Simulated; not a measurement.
Consider the following.

Fe$_{3}$C:
```xyz
8
Lattice="4.5714 0.0000 0.0000 -2.2857 3.9590 0.0000 0.0000 0.0000 4.2414" Properties=species:S:1:pos:R:3 pbc="T T T"
Fe    -1.5553     2.6938     2.1207
Fe     1.4609     0.0000     0.0000
Fe     0.7305     1.2652     2.1207
Fe    -0.7305     1.2652     0.0000
Fe     3.1105     0.0000     2.1207
Fe     1.5553     2.6938     0.0000
C      2.2857     1.3197     3.1810
C      0.0000     2.6393     1.0603
```
The run is spin-polarised.

This is the PBEsol-relaxed structure.

Q: All from PBEsol in a plane-wave PAW code, unless another level is named. Give the magnetic order.

A: ferromagnetic.

Space group P6_322. The first step of the workflow began from a Materials Project structure, measured or hypothetical; the Crystallography Open Database copy checked does not list it. COD files the formula under space group No. 62, so this cell is another polymorph or a model. Its standing as an ambient phase is unchecked. The PBEsol relaxation kept the symmetry of its start; its stability against distortions is not shown here. The final state is ferromagnetic, chosen from 5 collinear starts compared on coarse meshes (ties went to the first, and starts can fall back to one state), not a proven ground state.

Potentials: the later of the program's two PAW sets.
